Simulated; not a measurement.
input.yaml

```yaml
crystal:
  lattice:
    - [3.6475648406, 0.0, 0.0]
    - [-1.8237824203, 3.1588838139, 0.0]
    - [0.0, 0.0, 5.96965438]
  atoms:
    - { symbol: La, position: [0.3333333333, 0.6666666667, 0.25], spin: 0.335 }
    - { symbol: La, position: [0.6666666667, 0.3333333333, 0.75], spin: 0.335 }
hamiltonian:
  xc: r2scan
  pseudopotentials:
    kind: paw
    paw:
      La: "pseudopotentials/La.paw"
basis:
  ecutwfc: 500
  fft_grid_basis: typed
kpoints:
  mp_grid: { grid: [16, 16, 9], shift: [0, 0, 0] }
magnetization:
  spin_polarized: true
scf:
  occupations: { method: fermi_dirac, width: 0.05 }
output:
  stress: true
  write_density: true
  write_potential: true
  elf: true
  volumetric_format: npy
```

Terminal output

```
Engine: dft, x86_64-unknown-linux-gnu
Pseudopotentials: kind: paw
Pseudopotential: La, paw, valence charge 11, recommended cutoff 500 eV (meta_gga) 
Functional definition: r2SCAN
  parameter k0 = 0.174
  parameter k1 = 0.065
  parameter a1 = 4.9479
  exchange = r2scan_x(k0 = k0, k1 = k1, a1 = a1)
  correlation = r2scan_c
Crystal: 2 atoms, lattice volume = 68.784 Å³
Basis set: ecut = 500 eV, 1761 PW (Γ), exchange–correlation on 108×108×180 points (64 copies of the dense FFT grid, shifted against one another)
Bands: 16, of which v1, the nominal top of the filled ones, is band 11 counted from 1 (10 counted from 0)
Symmetry: 24 space group operations
Space group: P63/mmc (ITA 194), of the structure as read, at distance tolerance 4.1e-5 Å
Magnetic group: BNS 194.263 (UNI 1493), of the structure as read, at distance tolerance 4.1e-5 Å
k-points: 150 of 2304
Non-local potential: La, projectors of the file, l = 0: 3, l = 1: 2, l = 2: 2, l = 3: 3
PAW form: soft (Blöchl's): semilocal exchange-correlation on the pseudo side does not see the compensation charge
PAW frozen core: La, regenerated for the run's functional (the file was generated under x = pbe(κ = 0.804, μ = 0.2195149727645171), c = pbe(β = 0.06672455060314922))
PAW one-centre angular grid: La, 974 points (default); XC on 160 Gauss nodes
Initial density: superposition of atomic densities (chi_scale 0.1, normalization cell)
Starting moments: Σ|m| = 0.67 μB on 2 of 2 sites
Initial wavefunctions: pseudopotential atomic-orbital guess
Functional: x = r2scan, c = r2scan; τ floored in thin density (d = 2e-4 eV/Å³)
iter 1 solved again at ethr=2.96e-3 eV; its pass at ethr=3.10e-3 eV (dr2=6.52e-1 eV) is discarded
SCF iter   1: F=—  HF=-12529.019652 eV  |F-HF|=—  |Δ(HF+E_count)|=         —  Δρ=2.14e-2 (↑2.14e-2 ↓8.42e-3)  dr2=6.96e-1  dr2_τ=2.06e-3  dr2_m=3.58e-2  M=0.310 μB ∫|m|=0.310 μB  β_m=0.56  ethr=2.96e-3  ⟨swp⟩=2.8  Hψ=35380  notcnv=0
Mixer restart at iter 1: flushing history
spin=Collinear: Kerker preconditioning applied to the charge; magnetization (m = ρ↑ − ρ↓) channel mixes plain (no charge-response kernel on spin).
SCF iter   2: F=—  HF=-12529.151498 eV  |F-HF|=—  |Δ(HF+E_count)|=   1.32e-1  Δρ=1.37e-2 (↑1.37e-2 ↓7.60e-3)  dr2=3.37e-1  dr2_τ=1.84e-3  dr2_m=8.00e-3  M=0.279 μB ∫|m|=0.279 μB  β_m=0.30  ethr=2.96e-3  ⟨swp⟩=3.1  Hψ=8406  notcnv=0  κ⁻¹=1.0e0(r=1)
...
SCF iter  45: F=—  HF=-12529.249965 eV  |F-HF|=—  |Δ(HF+E_count)|=   2.63e-8  Δρ=9.44e-7 (↑9.44e-7 ↓9.07e-7)  dr2=3.70e-12  dr2_τ=5.91e-12  dr2_m=5.40e-10  M=0.069 μB ∫|m|=0.079 μB  ethr=1.00e-12  ⟨swp⟩=5.0  Hψ=61717  notcnv=0
SCF iter  46: F=—  HF=-12529.249965 eV  |F-HF|=—  |Δ(HF+E_count)|=   9.67e-7  Δρ=5.92e-6 (↑5.92e-6 ↓4.59e-6)  dr2=2.65e-9  dr2_τ=6.60e-10  dr2_m=1.71e-8  M=0.048 μB ∫|m|=0.055 μB  ethr=1.00e-12  ⟨swp⟩=7.8  Hψ=44557  notcnv=0
SCF iter  47: F=—  HF=-12529.249967 eV  |F-HF|=—  |Δ(HF+E_count)|=   1.05e-6  Δρ=1.98e-6 (↑1.98e-6 ↓1.24e-6)  dr2=2.66e-9  dr2_τ=5.60e-11  dr2_m=1.12e-9  M=0.005 μB ∫|m|=0.006 μB  ethr=1.00e-12  ⟨swp⟩=8.4  Hψ=39846  notcnv=0
SCF iter  48: F=—  HF=-12529.249967 eV  |F-HF|=—  |Δ(HF+E_count)|=   5.91e-9  Δρ=4.50e-7 (↑4.18e-7 ↓4.50e-7)  dr2=4.49e-10  dr2_τ=3.25e-12  dr2_m=3.17e-11  M=0.005 μB ∫|m|=0.006 μB  ethr=1.00e-12  ⟨swp⟩=4.7  Hψ=28363  notcnv=0
SCF iter  49: F=-12529.249967 eV  HF=-12529.249967 eV  |F-HF|=3.64e-11  |Δ(HF+E_count)|=  1.29e-10  Δρ=1.59e-7 (↑1.37e-7 ↓1.59e-7)  dr2=6.38e-11  dr2_τ=5.52e-13  dr2_m=4.03e-12  M=0.005 μB ∫|m|=0.006 μB  ethr=1.00e-12  ⟨swp⟩=5.0  Hψ=26910  notcnv=0
SCF iter  50: F=-12529.249967 eV  HF=-12529.249967 eV  |F-HF|=3.64e-11  |Δ(HF+E_count)|=    0.00e0  Δρ=1.59e-7 (↑1.37e-7 ↓1.59e-7)  dr2=6.38e-11  dr2_τ=5.52e-13  dr2_m=4.03e-12  M=0.005 μB ∫|m|=0.006 μB  ethr=1.00e-12  ⟨swp⟩=5.0  Hψ=26909  notcnv=0
SCF 1 converged in 50 iterations: F = -12529.249967 eV  dr2 = 6.38e-11
at 8 of the mixer's solves, the last at iteration 39, it left a direction of its history that read negative out of its fit and stepped the other way along it
SCF converged after 50 iterations
Stability not told: the lowest value that the SCF's own minimisation read on its close, 9.6e-2 (residual 6.2e-4), is positive but too near zero to vouch for directions that it does not look along, and a probe of this close did not settle it: no lower mode is shown, and none is ruled out
Magnetization: 0.0054 μB (11.0027 up, 10.9973 down)
Absolute magnetization: 0.0062 μB (∫|ρ↑−ρ↓|, with the PAW one-centre terms)
Spin contamination: 0.0000 ħ² per cell (⟨S²⟩ above its minimum at these occupations)
Per-site moments (μB) at R_I (Å): [(0.0017307761870650076, 1.5046204967449905), (0.0017307761870649424, 1.5046204967449905)]
Free energy (F): -12529.249967 eV
Harris-Foulkes:  -12529.249967 eV  (|F-HF|=3.64e-11)
Internal energy: -12529.219785 eV  (E = F + TS)
E sigma→0 (E₀):  -12529.234876 eV
Entropy (-TS):   -0.030182 eV (-15.091 meV/atom)
Fermi energy:    12.137946 eV
--- Per-component energies (eV) ---
  E_band       = -77.850342
  E_kinetic    = 388.688540
  E_local      = -612.172663  (includes V_loc(G=0)·N_el)
  E_nonlocal   = 185.936666
  E_hartree    = 194.474024
  E_xc         = -265.115466
  E_vxc        = -322.594915  (∫ρ·V_xc dr)
  E_paw        = -10873.749507  (= ΣΔE_a)
  E_vpaw       = -123.476845  (= ΣTr[D̂ρ^β])
  E_aug_tail   = 0.000000  (compensation charges beyond the density's cutoff)
  E_vtau       = 16.821033  (kinetic-family band-sum trace: ∫τ·v_τ [+ j·A + Jᵃ·Aᵃ] dr)
  E_ewald      = -1547.418405
  E_core_change = 0.137025  (= ΣΔE_core)
  E_smearing   = -0.030182  (= −TS)
  E_closure    = 0.000000  (closes the sum)
  Σ components = -12529.249967   (vs F -12529.249967, Δ=0.00e0)
--- Stress (GPa, compression-positive) ---
        2.772222       0.000000       0.000000
        0.000000       2.772222       0.000000
        0.000000       0.000000       2.201443
  P = ⅓ Tr σ = 2.5820 GPa (25.820 kbar)
--- Band table (eV; the first three rows and the last of 300) ---
  k-point 0 ↑: bands = ["-21.7835", "-21.4949", "-5.9290", "-4.3543", "-4.3543", "-4.1355", "-4.1355", "-4.1274", "8.9500", "10.2528", "13.4077", "13.6739", "13.6739", "14.0087", "14.1270", "14.1753"]
  k-point 1 ↑: bands = ["-21.7752", "-21.5040", "-5.8813", "-4.3478", "-4.3478", "-4.1908", "-4.1423", "-4.1423", "9.0601", "10.2841", "13.3642", "13.6646", "13.6646", "13.8712", "14.0103", "14.1341"]
  k-point 2 ↑: bands = ["-21.7510", "-21.5300", "-5.7423", "-4.3690", "-4.3292", "-4.3292", "-4.1616", "-4.1616", "9.3673", "10.3659", "13.1776", "13.6504", "13.6504", "13.7310", "13.7832", "14.0344"]
  k-point 149 ↓: bands = ["-21.4226", "-21.4187", "-5.5908", "-5.5856", "-5.2457", "-5.1553", "-4.4575", "-4.4373", "11.3304", "11.3970", "11.7835", "12.0446", "13.2343", "13.2970", "14.0103", "14.0176"]
```

A run of the r2SCAN equation of state behind this (2 atoms in its input) needed 39 s on 2 threads of Arm Neoverse V1, with a peak memory of 0.58 GiB. Command: `dft run input.yaml --threads 2 --pin off --max-ram 6144MiB --backend cpu --events-out ev --progress --plain --runs-dir out`. The host was shared, so the time is rough. The program was a development build.
